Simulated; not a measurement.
Mg₂Ge (anti-fluorite)

```
Mg2Ge
1.0
    0.00000     3.18355     3.18355
    3.18355     0.00000     3.18355
    3.18355     3.18355     0.00000
Ge Mg
1 2
Direct
  0.00000   0.00000   0.00000
  0.25000   0.25000   0.25000
  0.75000   0.75000   0.75000
```

The slice is a {100} plane (indices of the conventional cell) through the point (0.000, 0.000, 0.000) (fractional), spanned by u = [100] and v = [0 1 -1] in vectors of this cell: u (4.50 Å) and v (4.50 Å, at 90° to u). It covers one period; positions are fractions (u, v).

These are r2SCAN (plane waves to 500 eV, PAW, scalar-relativistic) values and carry that method's errors. k mesh 9×9×9. These are valence fields of a PAW run, semicore shells included where kept as valence: close to a nucleus they are smooth pseudo fields. Mg2Ge was relaxed with its symmetry unable to fall.

Problem. Predict the map of the valence electron density on the slice.

Solution. 
```
|997644333222222233344679|
|876544332222222223344567|
|665443332222122223334456|
|544433322211111222333444|
|444333222111111122233344|
|333332221111111112223333|
|333322211111011111222333|
|332222111100000111122223|
|222221111000000011112222|
|222211110000000001111222|
|222211110000000001111222|
|222111100000000000111122|
|222211110000000001111222|
|222211110000000001111222|
|222221111000000011112222|
|332222111100000111122223|
|333322211111011111222333|
|333332221111111112223333|
|444333222111111122233344|
|544433322211111222333444|
|665443332222122223334456|
|876544332222222223344567|
|997644333222222233344679|
|998654333222222233345689|
```
Scale: ten equal steps from -1.83 (start of '0') to 1.76 (end of '9'), in the order '0123456789'. Values: log₁₀ of the valence density in e/Å³. The map has 24 points along u (one character each, u = 0 at the left) and 24 along v (v = 0 in the bottom row). The scale is logarithmic, as a density can span decades between atoms and voids.
